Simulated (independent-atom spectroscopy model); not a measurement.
X-ray reflectivity of Pd / MoS₂ / ZnSe / GaN

Calculated: specular X-ray reflectivity by Parratt recursion with Névot-Croce roughness and Henke factors; no beam divergence or background; θ is the grazing angle of incidence, not 2θ. Photon energy 17479.3 eV; layers from the top.

```tsv
layer	density (g/cm³)	thickness (nm)	roughness of its top (nm)
Pd	10.76	3.65	0.37
MoS₂	4.5	31.6	0.17
ZnSe	4.62	2.13	0.31
GaN	6.15	substrate	0.63
```

```
θ (°)  log₁₀ R
 0.06    -0.01
 0.07    -0.01
 0.08    -0.01
 0.09    -0.01
  0.1    -0.01
 0.11    -0.02
 0.12    -0.02
 0.13    -0.03
 0.14    -0.21
 0.15    -0.09
 0.16    -0.93
 0.17    -0.35
 0.18    -0.48
 0.19    -0.76
  0.2    -0.71
 0.21    -0.67
 0.22    -0.78
 0.23    -0.96
 0.24    -1.00
 0.25    -0.96
 0.26    -1.01
 0.27    -1.14
 0.28    -1.26
 0.29    -1.28
  0.3    -1.27
 0.31    -1.33
 0.32    -1.46
 0.33    -1.57
 0.34    -1.60
 0.35    -1.59
 0.36    -1.65
 0.37    -1.78
 0.38    -1.91
 0.39    -1.95
  0.4    -1.95
 0.41    -2.00
 0.42    -2.13
 0.43    -2.29
 0.44    -2.37
 0.45    -2.37
 0.46    -2.41
 0.47    -2.54
 0.48    -2.74
 0.49    -2.89
  0.5    -2.90
 0.51    -2.92
 0.52    -3.05
 0.53    -3.33
 0.54    -3.62
 0.55    -3.63
 0.56    -3.58
 0.57    -3.72
 0.58    -4.14
 0.59    -4.50
  0.6    -4.09
 0.61    -3.91
 0.62    -3.99
 0.63    -4.17
 0.64    -4.03
 0.65    -3.75
```

The reflectivity stays below one half from 0.16° on. Away from its ends the grid shows 7 minima deeper than 0.02 in log₁₀ R, and log₁₀ R is -3.8 at 0.65°.
